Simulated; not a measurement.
Theory: DFT PBE, scalar-relativistic, plane waves, PAW. Cutoff 420 eV, Γ-centred meshes of about 0.25 Å⁻¹ or finer for metals and 0.3 Å⁻¹ for insulators (2π included), Gaussian smearing. No spin polarisation.

A search for Ta2Sn3 relaxed 20 candidates briefly (structure types from databases with the species swapped, cells proposed by chemical analogy and random cells on Wyckoff sites, of up to 10 atoms) and refined the best few, then tested the leader with random kicks and phonons.

Energies over the elements count from the elements' standard structures at the same level, with no fitted energy shifts. The references include grey tin.

Task: What is the best cell found for Ta2Sn3?

Result: Space group C2/m (No. 12), monoclinic, a = 8.616 Å, b = 4.804 Å, c = 5.738 Å, β = 91.9°. Ta has 5 Sn at 2.80–2.94 Å, 3 Ta at 2.97–3.13 Å and 3 Sn at 3.25–3.41 Å; around Sn on a site of symmetry 2/m lie 6 Ta at 2.87–2.89 Å and 6 Sn at 3.61–3.62 Å; around Sn on a site of symmetry m lie 2 Ta at 2.80–2.94 Å, 3 Sn at 3.02–3.11 Å, 3 Ta at 3.25–3.41 Å and 3 Sn at 3.61–3.62 Å. It came from a cell proposed by chemical analogy (P-3m1), after a further fall when its atoms were moved at random. Its energy over the elements is +0.13 eV/atom, and it has no gap on the mesh. Its phonons show no mode under −5 cm⁻¹ on the q points computed, but dip to 8i cm⁻¹ between them, so its stability is open. With its atoms moved at random it came back.

```cif
data_structure
_symmetry_space_group_name_H-M 'C2/m'
_symmetry_Int_Tables_number 12
_cell_length_a 8.6164
_cell_length_b 4.8041
_cell_length_c 5.7383
_cell_angle_alpha 90.000
_cell_angle_beta 91.876
_cell_angle_gamma 90.000
_cell_volume 237.40
loop_
_atom_site_label
_atom_site_type_symbol
_atom_site_symmetry_multiplicity
_atom_site_Wyckoff_symbol
_atom_site_fract_x
_atom_site_fract_y
_atom_site_fract_z
_atom_site_occupancy
Ta1 Ta 4 i 0.67276 0.00000 0.59411 1
Sn1 Sn 2 c 0.00000 0.00000 0.50000 1
Sn2 Sn 4 i 0.66265 0.00000 0.10651 1
```

It is the lowest found for this formula, but the separate elements lie lower; larger cells weren't tried. Spin–orbit coupling, which can matter for Ta, is left out. The runs of the search kept here took about 160 CPU minutes on Intel(R) Xeon(R) Processor @ 2.70GHz, a shared host. Some candidate types were left out of the draw beforehand, so a known form may be missing.
